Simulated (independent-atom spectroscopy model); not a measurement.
Calculated: specular X-ray reflectivity by Parratt recursion with Névot-Croce roughness and Henke factors; no beam divergence or background; θ is the grazing angle of incidence, not 2θ. Photon energy 8047.8 eV (λ = 1.5406 Å).

Question: A film of Ag lies on SrTiO₃ (density 5.12 g/cm³, roughness 0.46 nm). What thickness, density and surface roughness give this curve?

(θ (°), log₁₀ R): (0.100, -0.02), (0.150, -0.03), (0.200, -0.04), (0.250, -0.06), (0.300, -0.08), (0.350, -0.11), (0.400, -0.20), (0.450, -0.50), (0.500, -1.29), (0.550, -1.16), (0.600, -1.33), (0.650, -1.94), (0.700, -2.10), (0.750, -1.86), (0.800, -1.97), (0.850, -2.42), (0.900, -2.82), (0.950, -2.51), (1.000, -2.42), (1.050, -2.64), (1.100, -3.14), (1.150, -3.23), (1.200, -2.93), (1.250, -2.90), (1.300, -3.15), (1.350, -3.63), (1.400, -3.61), (1.450, -3.33), (1.500, -3.32), (1.550, -3.56), (1.600, -4.00), (1.650, -3.97), (1.700, -3.71), (1.750, -3.69), (1.800, -3.92), (1.850, -4.32), (1.900, -4.31), (1.950, -4.07), (2.000, -4.04), (2.050, -4.24), (2.100, -4.61), (2.150, -4.64), (2.200, -4.42), (2.250, -4.37), (2.300, -4.54), (2.350, -4.87), (2.400, -4.96), (2.450, -4.76), (2.500, -4.70), (2.550, -4.84), (2.600, -5.13), (2.650, -5.26), (2.700, -5.10), (2.750, -5.02), (2.800, -5.13), (2.850, -5.39), (2.900, -5.55), (2.950, -5.43), (3.000, -5.35), (3.050, -5.43)

Answer: The curve was made with thickness 17 nm, density 9.92 g/cm³ and roughness 0.34 nm. In a fit the fringe spacing fixes the thickness, the fringe contrast, and the critical angle where the film's is the higher one, the density, and the decay at high angle the roughness. Three successive clear minima on this grid, from 2.4° to 2.9°, give λ/(2Δsin θ) ≈ 18 nm without a refraction correction.
